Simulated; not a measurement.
**One compound in many structure types**

A comparison from first-principles data. Relaxing one composition in several structure types shows which are competitive, which pressure would favour, and how volume and gap change with structure.

The reference row is TaSi2, P6₂22 hP9. The reference is the lowest phase computed, which need not be the stable form in nature.

### Data

Where the numbers come from: energy: PBE, total energy at 0 K with the change to a 700 eV cutoff added (comparable within one formula alone); volume per atom: PBE, relaxed cell; gap: PBE; bulk modulus: PBE, equation-of-state fit.

The figures follow from the printed values by these rules: ΔE = E − E_ref; ΔV = V − V_ref; temperature scale ΔE/k_B = 11.605 K/meV × ΔE.

| crystal | E (eV/atom) | V (Å³/atom) | gap (eV) | B₀ (GPa) | ΔE (meV/atom) | ΔV (Å³/atom) | ΔE/k_B (K) |
|---|---|---|---|---|---|---|---|
| TaSi2, MoSi2 or CaC2 type | −3735.031 | 14.75 | 0.00 | 178 | 72.0 | 0.09 | 840 |
| TaSi2, AlB2 type, P6/mmm | −3734.605 | 14.84 | 0.00 | 158 | 498.0 | 0.18 | 5800 |
| TaSi2, P6₂22 hP9, reference | −3735.103 | 14.66 | 0.00 | – | 0.0 | 0.00 | 0 |
| TaSi2, Al2Cu type, I4/mcm | −3734.592 | 16.87 | 0.00 | 145 | 511.0 | 2.21 | 5900 |

Started from generated or typed cells, with no claim that the phase is known: TaSi2, MoSi2 or CaC2 type; TaSi2, AlB2 type, P6/mmm; TaSi2, Al2Cu type, I4/mcm. No gap (0.00) means none at this level, which can close a small real gap. Spin–orbit coupling is left out unless named.

### Worked example

The steps for TaSi2, Al2Cu type, I4/mcm:

- ΔE = 1000 × (−3734.592 − (−3735.103)) = 511.0 meV/atom
- ΔV = 16.87 − 14.66 = 2.21 Å³/atom
- ΔE/k_B: 11.605 × 511.0 = 5900 K

### Result

Ranking by ΔE, lowest first: TaSi2, P6₂22 hP9 (0.0 ± 5.0), TaSi2, MoSi2 or CaC2 type (72.0 ± 5.0), TaSi2, AlB2 type, P6/mmm (498.0 ± 5.0), TaSi2, Al2Cu type, I4/mcm (511.0 ± 5.0). The ± follows from allowances picked for this note (energy 0.004 eV/atom, 3 meV/atom on the figure itself), carried to first order and added in quadrature, each row's own inputs moving alone; ≈ joins neighbours closer than their two ± added in quadrature.

Wanted are low ΔE and low volume per atom; no other row betters these on both counts: TaSi2, P6₂22 hP9 (0.0, 14.66). The reference is on the front.

No row is clearly denser than the reference, so pressure favours none of them.

### Caveats

Vibrational free energy is left out, and phases that were not computed could lie lower. Rows are a sample of the computed phases of this formula. Limits of the draw: a spread of over 30 meV/atom, none over 0.9 eV/atom above the reference, within 8 meV/atom of the lowest or within 3 meV/atom of a neighbour. As a rule kept out of such tables: 4f compounds, open-shell compounds run without a Hubbard term, cells found unstable in the tests at hand, cells close to a higher symmetry, and runs set to a pressure or over 12 % in volume from the crystal's fullest run. A dash marks a value that is not given here.
